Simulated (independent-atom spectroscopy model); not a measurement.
## X-ray reflectivity of Fe / TaN / SrTiO₃

Calculated: specular X-ray reflectivity by Parratt recursion with Névot-Croce roughness and Henke factors; no beam divergence or background; θ is the grazing angle of incidence, not 2θ. Photon energy 17479.3 eV; layers from the top.

```
 layer  density (g/cm³)  thickness (nm)  roughness of its top (nm)
    Fe             7.83            11.9                       0.93
   TaN            12.57            8.01                       0.26
SrTiO₃             5.12       substrate                       0.75
```

```tsv
θ (°)	log₁₀ R
0.07	-0.01
0.09	-0.02
0.11	-0.02
0.13	-0.03
0.15	-0.04
0.17	-0.07
0.19	-0.19
0.21	-1.08
0.23	-0.85
0.25	-0.82
0.27	-1.33
0.29	-3.08
0.31	-2.30
0.33	-2.31
0.35	-3.25
0.37	-2.67
0.39	-2.23
0.41	-2.25
0.43	-2.59
0.45	-3.34
0.47	-3.51
0.49	-3.15
0.51	-3.22
0.53	-3.63
0.55	-4.01
0.57	-3.76
0.59	-3.68
0.61	-3.88
0.63	-4.17
0.65	-4.06
0.67	-3.86
0.69	-3.84
0.71	-4.00
0.73	-4.33
0.75	-4.84
0.77	-5.44
0.79	-5.68
0.81	-5.37
0.83	-5.00
0.85	-4.76
0.87	-4.66
0.89	-4.67
0.91	-4.77
0.93	-4.91
0.95	-5.06
0.97	-5.19
0.99	-5.29
1.01	-5.36
1.03	-5.41
1.05	-5.43
```

The reflectivity stays below one half from 0.21° on. Away from its ends the grid shows 7 minima deeper than 0.02 in log₁₀ R, and log₁₀ R is -5.4 at 1.05°.
